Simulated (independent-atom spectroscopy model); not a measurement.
**Angle-resolved photoemission from 13 nm HfN on SiC**

Model calculation of the angle-resolved photoelectron peak ratio of a uniform film on a substrate, with effective attenuation lengths from TPP-2M inelastic mean free paths (nominal band gaps) corrected for elastic scattering by the single-scattering albedo, Dirac-Hartree-Slater cross sections, magic-angle geometry in the dipole approximation. Angles are from the surface normal. Film HfN (12.25 g/cm³) on SiC (3.21 g/cm³), photon energy 9251.7 eV, peaks Hf 3p3/2 (film) and Si 1s (substrate).

Attenuation lengths: 6.92 nm for the film peak in the film, 7.16 nm for the substrate peak in the film and 11.2 nm in the substrate.

The ratio is R = R∞·[1 − exp(−d/(L_f cos θ))]/exp(−d/(L_s cos θ)), with L_f and L_s the first two lengths and R∞ = 2.174 the ratio of the bulk signals, which holds the third.

```tsv
emission angle (°)	film/substrate ratio
0	11.3
10	11.7
20	13.0
30	15.7
40	21.3
45	26.4
50	34.7
55	49.7
```
